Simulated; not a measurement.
```
Ru
1.0
   -1.52659     1.52659     1.52659
    1.52659    -1.52659     1.52659
    1.52659     1.52659    -1.52659
Ru
1
Direct
  0.00000   0.00000   0.00000
```

Problem. Give the reciprocal lattice vectors (with 2π) and the volume of the Brillouin zone.

Solution. rows in 1/Å:
```
0.0000  2.0579  2.0579
2.0579  0.0000  2.0579
2.0579  2.0579  0.0000
```

Zone volume 17.43 Å⁻³.

Problem. How many irreducible k-points remain of a Γ-centred 20×20×20 mesh, with time reversal?

Solution. 256 of 8000.

Problem. Give a standard band path and its points in this reciprocal basis.

Solution. This is not unique; one that fits is the path of Hinuma et al. (seekpath, lattice type cI1): Γ–H, H–N, N–Γ, Γ–P, P–H, P–N.

| point | k1 | k2 | k3 |
|---|---|---|---|
| Γ | 0.0000 | 0.0000 | 0.0000 |
| H | 0.5000 | -0.5000 | 0.5000 |
| N | 0.0000 | 0.0000 | 0.5000 |
| P | 0.2500 | 0.2500 | 0.2500 |

The structure was relaxed: PBE, not spin-polarised, no dispersion term. The cell is a decorated prototype, which may or may not be a known phase. Analysis: spglib and pymatgen, 0.01 Å.
